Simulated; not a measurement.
W$_{2}$CO$_{2}$:
```xyz
5
Lattice="3.1097 0.0000 0.0000 -1.5549 2.6931 0.0000 0.0000 0.0000 35.0000" Properties=species:S:1:pos:R:3 pbc="T T F"
O      0.0000     1.7954    15.2572
W      1.5549     0.8977    16.3937
C      0.0000     0.0000    17.5000
W      0.0000     1.7954    18.6063
O      1.5549     0.8977    19.7428
```
The layer is periodic in x and y and isolated along z.

Relaxed with PBE. Special points in fractions of this cell's reciprocal vectors: Γ (0.000, 0.000, 0.000); M (0.500, 0.000, 0.000); K (0.333, 0.333, 0.000).

List the band energies nearest the Fermi level at these points for PBE (plane waves, PAW).

In eV from the Fermi level; about four levels below and three above (degenerate sets whole), none deeper than 8.9 eV; points with the same levels are listed once.

| k | below | above |
|---|---|---|
| Γ | -2.82 -2.82 -2.58 -2.58 -0.80 | 0.68 0.68 1.43 |
| M | -5.19 -5.18 -3.78 -3.32 -2.73 | 0.53 0.61 1.65 |
| K | -4.55 -4.55 -0.70 -0.61 -0.61 | 1.83 1.83 2.52 |

Space group P-3m1 (M2XT2 MXene (fcc sites)-type). The layer was typed in or built on a layer type; whether it exists free-standing was not checked. The cell was relaxed with PBE under the symmetry of its start; its stability against distortions is not shown here. No spin polarisation was allowed. No Hubbard U is applied. Spin–orbit coupling is left out wherever it is not named.

Potentials: the later of the program's two PAW sets.
